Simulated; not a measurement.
**ZrOs₃ under strains and displacements**

The calculation used DFT PBE, scalar-relativistic, plane waves, PAW.

Cutoff 420 eV; k points 10×10×10 on the computed 4-atom cell (Γ-centred); Gaussian smearing, width 0.10 eV; no spin polarisation.

Reference cell:

```
CELL_PARAMETERS angstrom
3.99659 0.00000 0.00000
0.00000 3.99659 0.00000
0.00000 0.00000 3.99659
ATOMIC_POSITIONS crystal
Zr 0.00000 0.00000 0.00000
Os 0.50000 0.50000 0.00000
Os 0.50000 0.00000 0.50000
Os 0.00000 0.50000 0.50000
```

Each variant moves atoms of this cell by the vectors given, if any (Å), and then applies a symmetric strain (tensor components, Cartesian axes). The reference cell isn't relaxed at this level. Energies are per atom at zero smearing, counted from the lowest variant. Pressure is positive in compression.

1. strain (xx yy zz yz xz xy, %) -2.66 -2.66 3.34 0.00 0.00 0.00
2. strain (xx yy zz yz xz xy, %) 3.97 3.97 3.97 0.00 0.00 0.00
3. strain (xx yy zz yz xz xy, %) -0.85 -0.85 -0.85 0.00 0.00 0.00

```tsv
result	ΔE (meV/atom)	P (GPa)
A	20.8	4.14
B	0.0	5.01
C	188.1	-25.95
```

**Question.** Which variant gave which result?

**Answer.** A is 1, B is 3, C is 2. The pressure falls as the cell grows: from the smallest volume to the largest the variants are 3, 1, 2.

Spin–orbit coupling is left out, which can shift energies with elements as heavy as these.

Cost: 3 timed runs behind this (PBE single point; inputs of 4 atoms) needed 5.9 to 15 s of wall time each, on one thread (processor not recorded). The program was a development build.
